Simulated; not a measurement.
Data:

CdS:
```cif
data_Cd4S4
_chemical_formula_sum 'S4 Cd4'
_space_group_name_H-M_alt 'F-43m'
_space_group_IT_number 216
_space_group_name_Hall 'F -4 2 3'
_cell_length_a 5.87781
_cell_length_b 5.87781
_cell_length_c 5.87781
_cell_angle_alpha 90.000
_cell_angle_beta 90.000
_cell_angle_gamma 90.000
loop_
_atom_site_label
_atom_site_type_symbol
_atom_site_symmetry_multiplicity
_atom_site_Wyckoff_symbol
_atom_site_fract_x
_atom_site_fract_y
_atom_site_fract_z
_atom_site_occupancy
S1 S 4 c 0.25000 0.25000 0.25000 1
Cd1 Cd 4 a 0.00000 0.00000 0.00000 1
```
(The calculation used a cell of 2 atoms; values per cell refer to that cell.)

This is the r²SCAN-relaxed structure.

Q: All from DFT-r²SCAN with PAW potentials, unless another level is named. Predict the electronic dielectric constant ε∞ (DFPT).

A: 5.50.

Q: Give the static dielectric constant ε0 (ions relaxed, cell fixed).

A: 9.09.

Q: Predict the Bader charges.

A: S -0.94, Cd +0.94 e.

Q: What about the Born charges (a third of the trace)?

A: S -2.19, Cd +2.19 e.

Symmetry was held in the r²SCAN relaxation; phonons on a q-mesh show no instability. Spin–orbit coupling is left out wherever it is not named.

Potentials: the later of the program's two PAW sets.
